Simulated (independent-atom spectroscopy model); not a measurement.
GdMg₂: calculated X-ray and electron spectroscopy data

Density 4.338 g/cm³ (from a cell in the Crystallography Open Database); formula mass 206 g/mol; mass fractions Gd 76.4 %, Mg 23.6 %.

**Electron mean free paths.** Calculated: TPP-2M for λ, Dirac partial waves of free atoms for elastic scattering, and the effective attenuation length L = λ(1 − 0.738 ω), ω being the single-scattering albedo. The TPP-2M gap parameter is set to 0, which shortens the paths if the solid is an insulator. Both formulas are extrapolated above 2 keV.

TPP-2M valence count per formula unit: 13; free-electron plasmon energy 15.1 eV.

| energy (eV) | inelastic λ (nm) | elastic (nm) | transport (nm) | albedo | attenuation length (nm) |
| --- | --- | --- | --- | --- | --- |
| 100 | 0.538 | 0.375 | 1.51 | 0.263 | 0.434 |
| 200 | 0.757 | 0.565 | 2.35 | 0.244 | 0.621 |
| 397 | 1.17 | 0.847 | 3.74 | 0.239 | 0.967 |
| 700 | 1.76 | 1.17 | 6.06 | 0.225 | 1.47 |
| 1000 | 2.31 | 1.44 | 8.84 | 0.207 | 1.96 |
| 1200 | 2.66 | 1.61 | 11.0 | 0.195 | 2.28 |
| 3000 | 5.54 | 2.84 | 35.1 | 0.136 | 4.98 |
| 4240 | 7.37 | 3.55 | 57.0 | 0.114 | 6.75 |

**X-ray optical constants.** Calculated from Henke scattering factors for independent atoms, n = 1 − δ + iβ; rough below about 100 eV and near edges. The attenuation length counts photoabsorption alone, and no critical angle is given where β exceeds 0.3 δ.

| hν (eV) | δ | β | attenuation length (μm) | critical angle (°) |
| --- | --- | --- | --- | --- |
| 91.84 | 1.658e-02 | 2.407e-02 | 0.0446 | – |
| 213 | 8.734e-03 | 4.969e-03 | 0.0932 | – |
| 277 | 5.259e-03 | 2.377e-03 | 0.150 | – |
| 322 | 4.018e-03 | 1.650e-03 | 0.186 | – |
| 524.9 | 1.638e-03 | 5.078e-04 | 0.370 | – |
| 676.8 | 1.006e-03 | 2.582e-04 | 0.565 | 2.57 |
| 2930 | 8.553e-05 | 1.866e-05 | 1.80 | 0.749 |
| 4510.8 | 3.610e-05 | 4.108e-06 | 5.32 | 0.487 |
| 4680 | 3.347e-05 | 3.606e-06 | 5.85 | 0.469 |
| 22162.9 | 1.566e-06 | 5.105e-08 | 87.2 | 0.101 |

The total electron density is 1.12 per Å³.

**Electron-excited X-ray lines.** Line intensities are computed for a thin foil, without absorption or detector efficiency. Only a fixed set of main lines is modelled (Kα, Kβ; from Sc Lℓ, Lη, Lα, Lβ1-4,6,15, Lγ1-3; from Gd Mα and Mβ, which are rough), and Siegbahn partners within 80 eV are merged at their weighted mean. Lines under 0.5 % are left out.

Conditions: 60 keV beam, spectrum up to 40 keV.

```tsv
energy (keV)	assignment	relative intensity
1.185	Gd Mα1,2	35.6
1.217	Gd Mβ	14.2
1.254	Mg Kα1,2	100.0
5.362	Gd Lℓ	2.0
6.050	Gd Lη	0.57
6.054	Gd Lα1,2	48.4
6.687	Gd Lβ4	4.1
6.713	Gd Lβ1	21.2
6.832	Gd Lβ3	5.8
7.102	Gd Lβ2,15	8.2
7.790	Gd Lγ1	3.7
8.098	Gd Lγ2,3	2.4
```
